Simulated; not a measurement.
Data:

BaTiO3:
```yaml
crystal:
  lattice:
    - [5.68668, 0.00000, 0.00000]
    - [-2.84334, 4.92481, 0.00000]
    - [0.00000, 0.00000, 13.87690]
  atoms:
    - { symbol: Ba, position: [0.66667, 0.33333, 0.90262] }
    - { symbol: Ba, position: [0.33333, 0.66667, 0.09738] }
    - { symbol: Ba, position: [0.33333, 0.66667, 0.40262] }
    - { symbol: Ba, position: [0.66667, 0.33333, 0.59738] }
    - { symbol: Ba, position: [0.00000, 0.00000, 0.25000] }
    - { symbol: Ba, position: [0.00000, 0.00000, 0.75000] }
    - { symbol: Ti, position: [0.66667, 0.33333, 0.15374] }
    - { symbol: Ti, position: [0.33333, 0.66667, 0.84626] }
    - { symbol: Ti, position: [0.33333, 0.66667, 0.65374] }
    - { symbol: Ti, position: [0.66667, 0.33333, 0.34626] }
    - { symbol: Ti, position: [0.00000, 0.00000, 0.00000] }
    - { symbol: Ti, position: [0.00000, 0.00000, 0.50000] }
    - { symbol: O, position: [0.16518, 0.33035, 0.91928] }
    - { symbol: O, position: [0.83482, 0.66965, 0.08072] }
    - { symbol: O, position: [0.83482, 0.16518, 0.41928] }
    - { symbol: O, position: [0.16518, 0.83482, 0.58072] }
    - { symbol: O, position: [0.66965, 0.83482, 0.91928] }
    - { symbol: O, position: [0.33035, 0.16518, 0.08072] }
    - { symbol: O, position: [0.83482, 0.66965, 0.41928] }
    - { symbol: O, position: [0.16518, 0.33035, 0.58072] }
    - { symbol: O, position: [0.16518, 0.83482, 0.91928] }
    - { symbol: O, position: [0.83482, 0.16518, 0.08072] }
    - { symbol: O, position: [0.33035, 0.16518, 0.41928] }
    - { symbol: O, position: [0.66965, 0.83482, 0.58072] }
    - { symbol: O, position: [0.03293, 0.51646, 0.75000] }
    - { symbol: O, position: [0.96707, 0.48354, 0.25000] }
    - { symbol: O, position: [0.51646, 0.03293, 0.25000] }
    - { symbol: O, position: [0.48354, 0.96707, 0.75000] }
    - { symbol: O, position: [0.48354, 0.51646, 0.75000] }
    - { symbol: O, position: [0.51646, 0.48354, 0.25000] }
```

This is the PBEsol-relaxed structure. Cartesian axes are those of the cell as given.

Task: All from the unnamed program at the PBEsol level (PAW), unless another level is named. Estimate the Poisson's ratio.

Result: 0.28.

Task: And the elastic constants (relaxed ions, GPa)?

Result: C11 = 274, C12 = 94.2, C13 = 87.1, C33 = 313, C44 = 65.3.

Space group P6_3/mmc. The workflow started from a Materials Project entry (that database holds measured and hypothetical structures alike); the Crystallography Open Database files this formula in space group No. 194, but the cells were not matched. It is not the phase usual at ambient conditions (space group No. 99). The PBEsol relaxation kept the symmetry of its start; its stability against distortions is not shown here. The run is not spin-polarised. Spin–orbit coupling is left out wherever it is not named.

Potentials: the later of the program's two PAW sets.
